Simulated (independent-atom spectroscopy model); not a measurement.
## X-ray reflectivity of C / Pd / CaF₂ / Si

Calculated: specular X-ray reflectivity by Parratt recursion with Névot-Croce roughness and Henke factors; no beam divergence or background; θ is the grazing angle of incidence, not 2θ. Photon energy 6930.3 eV; layers from the top.

| layer | density (g/cm³) | thickness (nm) | roughness of its top (nm) |
| --- | --- | --- | --- |
| C | 2.14 | 1.64 | 0.46 |
| Pd | 11.8 | 8.08 | 0.55 |
| CaF₂ | 2.99 | 8.25 | 0.13 |
| Si | 2.33 | substrate | 0.7 |

(θ (°), log₁₀ R): (0.100, -0.01), (0.150, -0.02), (0.200, -0.03), (0.250, -0.04), (0.300, -0.06), (0.350, -0.09), (0.400, -0.13), (0.450, -0.19), (0.500, -0.27), (0.550, -0.40), (0.600, -0.57), (0.650, -0.84), (0.700, -1.23), (0.750, -1.83), (0.800, -2.85), (0.850, -2.64), (0.900, -2.21), (0.950, -2.05), (1.000, -2.02), (1.050, -2.06), (1.100, -2.17), (1.150, -2.33), (1.200, -2.58), (1.250, -2.94), (1.300, -3.48), (1.350, -4.09), (1.400, -3.79), (1.450, -3.44), (1.500, -3.25), (1.550, -3.16), (1.600, -3.14), (1.650, -3.15), (1.700, -3.21), (1.750, -3.31), (1.800, -3.45), (1.850, -3.63), (1.900, -3.87), (1.950, -4.13), (2.000, -4.30), (2.050, -4.25), (2.100, -4.10), (2.150, -3.96), (2.200, -3.87), (2.250, -3.82), (2.300, -3.82), (2.350, -3.87), (2.400, -3.95), (2.450, -4.09), (2.500, -4.28), (2.550, -4.49)

The reflectivity stays below one half from 0.55° on. Away from its ends the grid shows 3 minima deeper than 0.02 in log₁₀ R, and log₁₀ R is -4.5 at 2.55°.
